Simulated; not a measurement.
CuI:
```yaml
crystal:
  lattice:
    - [4.13091, 0.00000, 0.00000]
    - [-2.06546, 3.57748, 0.00000]
    - [0.00000, 0.00000, 6.81136]
  atoms:
    - { symbol: Cu, position: [0.66667, 0.33333, 0.87361] }
    - { symbol: Cu, position: [0.33333, 0.66667, 0.37361] }
    - { symbol: I, position: [0.66667, 0.33333, 0.50139] }
    - { symbol: I, position: [0.33333, 0.66667, 0.00139] }
```

x, y and z are the axes in which the lattice vectors are written.

Q: Give the high-frequency dielectric tensor and the Born effective charge tensors of the independent atoms from DFPT, the unnamed program at the LDA level (PAW).

A: 
ε∞:
```
6.62  0.00  0.00
0.00  6.62  0.00
0.00  0.00  6.78
```
Z* of atom 1 (Cu), rows: field, columns: displacement, in e:
```
0.88  0.00  0.00
0.00  0.88  0.00
0.00  0.00  0.94
```
Z* of atom 3 (I), rows: field, columns: displacement, in e:
```
-0.88   0.00   0.00
 0.00  -0.88   0.00
 0.00   0.00  -0.94
```

Space group P6_3mc (wurtzite). The workflow started from a Materials Project entry (that database holds measured and hypothetical structures alike); the Crystallography Open Database files this formula in space group No. 186, but the cells were not matched. It is not the phase usual at ambient conditions (space group No. 216). The LDA relaxation kept the symmetry of its start; phonons on a q-mesh show no instability. The run is not spin-polarised. Spin–orbit coupling is left out wherever it is not named.

Potentials: the later of the program's two PAW sets.
